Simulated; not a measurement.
ZnTe (zinc blende, F-43m) at seven volumes, plane-wave PAW LDA, scaled uniformly. One row is withheld.

| V (Å³/atom) | P (GPa) | gap on the k-mesh (eV) |
|---|---|---|
| 24.504 | 6.53 | 1.76 |
| 25.312 | ? | ? |
| 26.120 | 1.82 | 1.43 |
| 26.928 | 0.01 | 1.27 |
| 27.736 | -1.52 | 1.13 |
| 28.543 | -2.82 | 0.99 |
| 29.351 | -3.91 | 0.86 |

**Question.** Fit the shown pressures and predict the withheld one.

**Answer.** P = (3/2)B₀(x^(7/2) − x^(5/2))[1 + (3/4)(B′ − 4)(x − 1)] with x = (V₀/V)^(2/3). Least squares on the six rows gives V₀ = 26.932 Å³/atom, B₀ = 55.5 GPa, B′ = 4.64. At V = 25.312, x = 1.0422 and P = 3.98 GPa. The run itself gave 3.98 GPa.

**Question.** Do the same for the gap.

**Answer.** A parabola in y = ln(V/V₀) gives E_g = 1.27 + (-5.0)y + (2)y² eV; at y = -0.0620 that is 1.59 eV. The run gave 1.59 eV.

Symmetry was held in the LDA relaxation; of distortions, only those at the zone centre were tested. Spin–orbit coupling is left out wherever it is not named.

Potentials: the later of the program's two PAW sets.
